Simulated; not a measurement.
TePt (CsCl type, run in a very slightly tetragonal cell, space group No. 123) at seven volumes, PBE (plane waves, PAW), shape and atoms relaxed at each. One row is withheld.

| V (Å³/atom) | P (GPa) |
|---|---|
| 18.560 | 15.24 |
| 19.172 | 9.13 |
| 19.784 | ? |
| 20.396 | 0.00 |
| 21.008 | -3.41 |
| 21.620 | -6.27 |
| 22.232 | -8.65 |

Q: Fit the shown pressures and predict the withheld one.

A: Third-order Birch–Murnaghan: P = (3/2)B₀(x^(7/2) − x^(5/2))[1 + (3/4)(B′ − 4)(x − 1)] with x = (V₀/V)^(2/3). Least squares on the six rows gives V₀ = 20.396 Å³/atom, B₀ = 125.7 GPa, B′ = 5.28. At V = 19.784, x = 1.0205 and P = 4.15 GPa. The run itself gave 4.09 GPa.

Space group P4/mmm as run: a = 3.444 Å and c = 3.439 Å at zero pressure, almost the cubic CsCl type (Pm-3m). The start of the workflow was typed in or built on a structure type; neither database checked (COD, Materials Project) lists it. COD files the formula under space group No. 166, 194. Its standing as an ambient phase is unchecked. Symmetry was held in the PBE relaxation; whether a distortion lowers the energy is not shown. No spin polarisation was allowed. Its formation energy is positive at this level, so the cell may be metastable or incomplete. Scalar-relativistic: spin–orbit coupling is off unless named, which matters more the heavier the elements.

Potentials: the later of the program's two PAW sets.
